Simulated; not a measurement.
**Formation energy of AcTe (antiNiAs structure)**

Level of theory: DFT, LDA, scalar-relativistic, no spin polarisation; plane waves to 600 eV with PAW datasets, Γ-centred 8×8×4 mesh, 0.05 eV Gaussian smearing. The datasets are the program's generated set soft_2.

The start was a prototype's sites filled with these elements, not a measured cell.

It takes space group P6_3/mmc (No. 194, hexagonal). Conventional cell: a = 4.494 Å, b = 4.494 Å, c = 8.074 Å, α = 90.00°, β = 90.00°, γ = 120.00°. Around Ac (site symmetry -6m2) lie 6 Te at 3.29 Å. Around Te (site symmetry -3m) lie 6 Ac at 3.29 Å. (Shells end 15 % past the nearest neighbour.)

The elements were computed in their standard states with the same datasets, cutoff and functional (metals past bismuth relaxed, though not below 94.5 % of their measured volumes, the rest of the way estimated from pressure and bulk modulus). Total energies depend on the potentials used, so only differences within one code and one set of settings carry meaning.

Energy of the relaxed cell (4 atoms, smearing extrapolated to zero): -45012.826 eV. Elements, in eV/atom: Ac -15676.210, Te -6827.200.

Question: What is the formation energy?

Answer: [-45012.826 − (2 × -15676.210 + 2 × -6827.200)] / 4 = -1.50 eV/atom, or -145 kJ per mole of atoms.

The value is for 0 K, without zero-point energy. A negative value shows stability against the elements alone, not against other compounds or structures.

A formal count (Ac³⁺, Te²⁻) leaves 1 electron a formula unit beyond the anions' closed shells. It goes into the bands above the anion p states, which fits the metal found.

No spin–orbit coupling, a notable omission for heavy elements.

Wall time of the runs with 4 atoms in the input, where recorded: LDA fixed-volume relaxation (4 runs), 23 to 31 s each; LDA single point, 44 s. They ran on 4 threads (processor not recorded). This isn't a like-for-like benchmark. The program was a development build.
